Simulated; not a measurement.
Relaxation: YB$_{6}$

Run with:

```bash
dft run input.yaml --threads 2 --pin off --max-ram 3584MiB --backend cpu --events-out ev --progress --plain --runs-dir out
```

The input file (plane waves):

```yaml
crystal:
  lattice:
    - [4.109752, 0.0, 0.0]
    - [0.0, 4.109752, 0.0]
    - [0.0, 0.0, 4.109752]
  atoms:
    - { symbol: "Y", position: [0.0, 0.0, 0.0] }
    - { symbol: B, position: [0.5, 0.5, 0.207] }
    - { symbol: B, position: [0.5, 0.5, 0.793] }
    - { symbol: B, position: [0.207, 0.5, 0.5] }
    - { symbol: B, position: [0.793, 0.5, 0.5] }
    - { symbol: B, position: [0.5, 0.207, 0.5] }
    - { symbol: B, position: [0.5, 0.793, 0.5] }
  symmetry: { tolerance: 0.0003 }
kpoints:
  mp_grid: { grid: [8, 8, 8], shift: [0, 0, 0] }
magnetization:
  spin_polarized: false
scf:
  occupations: { method: methfessel_paxton, width: 0.2457 }
  lower_state_search: "off"
hamiltonian:
  pseudopotentials: { kind: paw }
  xc: r2scan
basis:
  ecutwfc: 500
  fft_grid_basis: typed
relax:
  max_steps: 40
  cell: { p_target: 0.0 }
output:
  forces: true
  stress: true
  eigenvalues: true
  bader: true
  populations: true
  elf: true
  write_potential: true
  volumetric_format: npy
  dos:
    e_range: [-12, 8]
    de: 0.05
    projected: { site_lists: { B: [B], "Y": ["Y"] } }
  write_density: true
checkpoint:
  read: saved_state
```

Origin of the cell: a known structure type with other elements, at an estimated volume, so it need not be a known compound.

The saved state is a converged single point of the same cell.

Steps («new basis» is an SCF on plane waves selected anew at the same cell):

| step | ΔF (meV/atom) | max force component (eV/Å) | P (GPa) | volume (Å³) | SCF iterations | step was |
| --- | --- | --- | --- | --- | --- | --- |
| 1 | 0.0 | 2.204 | 0.03 | 69.41 | 5 | accepted |
| 2 | -25.0 | 1.058 | 2.38 | 67.84 | 5 | accepted |
| 3 | -31.8 | 0.001 | 0.72 | 68.09 | 5 | accepted |
| 4 | -31.9 | 0.006 | -0.08 | 68.40 | 4 | accepted |
| 5 | -31.9 | 0.011 | 0.00 | 68.36 | 3 | accepted |
| 6 | -31.9 | 0.000 | 0.00 | 68.37 | 3 | accepted |
| 7 | -31.8 | 0.000 | 0.00 | 68.37 | 4 | new basis |

Step 1, with forces in eV/Å:

```xyz
7
Lattice="4.110 0.000 0.000 0.000 4.110 0.000 0.000 0.000 4.110" Properties=species:S:1:pos:R:3:forces:R:3 pbc="T T T" step=1
Y     0.000    0.000    0.000    0.000    0.000    0.000
B     2.055    2.055    0.851    0.000    0.000   -2.204
B     2.055    2.055    3.259    0.000    0.000    2.204
B     0.851    2.055    2.055   -2.204    0.000    0.000
B     3.259    2.055    2.055    2.204    0.000    0.000
B     2.055    0.851    2.055    0.000   -2.204    0.000
B     2.055    3.259    2.055    0.000    2.204    0.000
```

Step 2, with forces in eV/Å:

```xyz
7
Lattice="4.078 0.000 0.000 0.000 4.078 0.000 0.000 0.000 4.078" Properties=species:S:1:pos:R:3:forces:R:3 pbc="T T T" step=2
Y     0.000    0.000    0.000    0.000    0.000    0.000
B     2.039    2.039    0.825    0.000    0.000   -1.058
B     2.039    2.039    3.253    0.000    0.000    1.058
B     0.825    2.039    2.039   -1.058    0.000    0.000
B     3.253    2.039    2.039    1.058    0.000    0.000
B     2.039    0.825    2.039    0.000   -1.058    0.000
B     2.039    3.253    2.039    0.000    1.058    0.000
```

Step 3, with forces in eV/Å:

```xyz
7
Lattice="4.084 0.000 0.000 0.000 4.084 0.000 0.000 0.000 4.084" Properties=species:S:1:pos:R:3:forces:R:3 pbc="T T T" step=3
Y     0.000    0.000    0.000    0.000    0.000    0.000
B     2.042    2.042    0.812    0.000    0.000   -0.001
B     2.042    2.042    3.271    0.000    0.000    0.001
B     0.812    2.042    2.042   -0.001    0.000    0.000
B     3.271    2.042    2.042    0.001    0.000    0.000
B     2.042    0.812    2.042    0.000   -0.001    0.000
B     2.042    3.271    2.042    0.000    0.001    0.000
```

Step 7, with forces in eV/Å:

```xyz
7
Lattice="4.089 0.000 0.000 0.000 4.089 0.000 0.000 0.000 4.089" Properties=species:S:1:pos:R:3:forces:R:3 pbc="T T T" step=7
Y     0.000    0.000    0.000    0.000    0.000    0.000
B     2.044    2.044    0.814    0.000    0.000    0.000
B     2.044    2.044    3.275    0.000    0.000    0.000
B     0.814    2.044    2.044    0.000    0.000    0.000
B     3.275    2.044    2.044    0.000    0.000    0.000
B     2.044    0.814    2.044    0.000    0.000    0.000
B     2.044    3.275    2.044    0.000    0.000    0.000
```

```
Free energy lowered by  : 31.8 meV/atom
Volume change           : -1.51 %
Final pressure          : 0.00 GPa
Relaxation steps listed : 7
```

Caveats: no moments, though an odd count or open d shells may carry them; the relaxation held the start's symmetry, so the end may be a saddle point; wide smearing.

The run took 44 s on 2 threads of Arm Neoverse V2 (shared host), peak memory 0.49 GiB, from a saved density.
